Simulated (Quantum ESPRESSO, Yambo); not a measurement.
A free-standing MoS2 monolayer (symmetry P-6m2, slab cell 16.1 Å high) has a direct PBE gap at K (PBE (Quantum ESPRESSO, PseudoDojo norm-conserving, 80 Ry, scalar-relativistic)). One step of 0.0949 1/Å from K towards Γ, the lowest conduction band rises by 0.0709 eV and the highest valence band falls by 0.0611 eV. Yambo's RPA (24×24×1 mesh) gives an in-plane polarisability α = 6.90 Å.

### Question
Estimate the masses and the exciton binding energy from the screened two-dimensional hydrogen model, E_b = 8μ/(1 + √(1 + 32παμ/3))² in atomic units.

### Answer
With ΔE = ħ²k²/2m and ħ²/2m0 = 3.810 eV Å²: m_e = 3.810 × 0.0949² / 0.0709 = 0.484 m0, m_h = 0.562 m0, so μ = m_e m_h/(m_e + m_h) = 0.260 m0. α = 13.0 bohr, 32παμ/3 = 113.6, and E_b = 0.0152 Ha = 0.41 eV. One finite step overestimates masses where bands are non-parabolic, and one direction stands for all. Convergence of the RPA response with its 24×24×1 mesh was not tested. Spin-orbit splittings are left out.

Geometry relaxed with PBE+D3(BJ); primitive cell a = 3.154 Å, b = 3.154 Å, c = 16.100 Å, α = 90.00°, β = 90.00°, γ = 120.00°.
